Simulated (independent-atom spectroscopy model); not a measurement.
X-ray reflectivity of In / Si

Simulated: specular X-ray reflectivity by Parratt recursion with Névot-Croce roughness and Henke factors; no beam divergence or background; θ is the grazing angle of incidence, not 2θ. Photon energy 8047.8 eV; layers from the top.

| layer | density (g/cm³) | thickness (nm) | roughness of its top (nm) |
| --- | --- | --- | --- |
| In | 6.77 | 5.17 | 0.46 |
| Si | 2.33 | substrate | 0.7 |

(θ (°), log₁₀ R): (0.100, -0.03), (0.150, -0.05), (0.200, -0.08), (0.250, -0.31), (0.300, -0.51), (0.350, -0.68), (0.400, -0.86), (0.450, -1.05), (0.500, -1.24), (0.550, -1.44), (0.600, -1.67), (0.650, -1.90), (0.700, -2.17), (0.750, -2.46), (0.800, -2.79), (0.850, -3.13), (0.900, -3.44), (0.950, -3.56), (1.000, -3.51), (1.050, -3.42), (1.100, -3.37), (1.150, -3.35), (1.200, -3.37), (1.250, -3.41), (1.300, -3.48), (1.350, -3.58), (1.400, -3.70), (1.450, -3.84), (1.500, -4.00), (1.550, -4.18), (1.600, -4.37), (1.650, -4.55), (1.700, -4.70), (1.750, -4.80), (1.800, -4.84), (1.850, -4.85), (1.900, -4.85), (1.950, -4.86), (2.000, -4.89), (2.050, -4.93)

The reflectivity stays below one half from 0.25° on. Away from its ends the grid shows 1 minimum deeper than 0.02 in log₁₀ R, and log₁₀ R is -4.9 at 2.05°.
